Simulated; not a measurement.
**Is this Cd₃TePb₄ stable against decomposition?**

Computed with DFT PBE, scalar-relativistic, plane waves, PAW. All cells share a 420 eV cutoff and Γ-centred k meshes spaced about 0.3 Å⁻¹ or finer (0.25 for metals, 2π included). No spin polarisation.

Energies over the elements count from the elements' standard structures at the same level, with no fitted energy shifts.

All energies are static (0 K, no zero-point motion). Spin–orbit coupling, which can matter for Pb and Te, is left out. The reference form of Te is held partly by dispersion forces, which this level lacks.

The competitors are the elements and 3 reference phases of this chemical system (from databases or known types: CdPb3, CdTe, TePb), relaxed at the same level; other known phases may be missing.

The candidate was reached from: a relaxed cell, shaken at random and relaxed again.

```cif
data_structure
_symmetry_space_group_name_H-M 'Fmm2'
_symmetry_Int_Tables_number 42
_cell_length_a 8.7827
_cell_length_b 10.0038
_cell_length_c 10.7946
_cell_angle_alpha 90.000
_cell_angle_beta 90.000
_cell_angle_gamma 90.000
_cell_volume 948.42
loop_
_atom_site_label
_atom_site_type_symbol
_atom_site_symmetry_multiplicity
_atom_site_Wyckoff_symbol
_atom_site_fract_x
_atom_site_fract_y
_atom_site_fract_z
_atom_site_occupancy
Cd1 Cd 4 a 0.00000 0.00000 0.51358 1
Cd2 Cd 8 d 0.20979 0.00000 0.73088 1
Te1 Te 4 a 0.00000 0.00000 0.95290 1
Pb1 Pb 8 b 0.25000 0.25000 0.51589 1
Pb2 Pb 8 c 0.50000 0.18187 0.77030 1
```

Question: Where does it stand against these competitors?

Answer: Not stable. Its formation energy is 0.001 eV/atom. The lowest competing mixture at this composition is this:

| phase | space group | source | share of atoms | ΔE_f (eV/atom) |
| --- | --- | --- | --- | --- |
| Cd | - | element | 0.2500 | -0.0026 |
| Pb | - | element | 0.5000 | -0.0066 |
| CdTe | F-43m (No. 216) | COD | 0.2500 | -0.464 |

The lowest database cells of Cd (-0.0026) and Pb (-0.0066) lie slightly below the reference, hence the non-zero entries.

The mixture lies at -0.120 eV/atom, and the candidate lies 121 meV/atom above it. It is metastable at best. Phonons aren't part of this comparison.
